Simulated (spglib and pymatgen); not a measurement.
Here is the system:

```
CELL_PARAMETERS angstrom
      0.00000     2.91294     2.91294
      2.91294     0.00000     2.91294
      2.91294     2.91294     0.00000
ATOMIC_POSITIONS crystal
  Y  0.00000 0.00000 0.00000
  As 0.50000 0.50000 0.50000
```

Task: What is the symmetry of this crystal? Give space group, standard cell and sites.

Result: Cubic, point group m-3m, Pearson symbol cF8, rock salt structure; the primitive cell holds 2 atoms. Sites, in one of the equivalent choices of origin:

Space group Fm-3m (No. 225); a = b = c = 5.8259 Å, α = β = γ = 90.00°

| atom | site | symmetry | x | y | z |
|---|---|---|---|---|---|
| Y | 4a | m-3m | 0.0000 | 0.0000 | 0.0000 |
| As | 4b | m-3m | 0.5000 | 0.5000 | 0.5000 |

Coordinates from mp-933 of the Materials Project (computed, not measured). By spglib and pymatgen, symprec 0.01 Å.
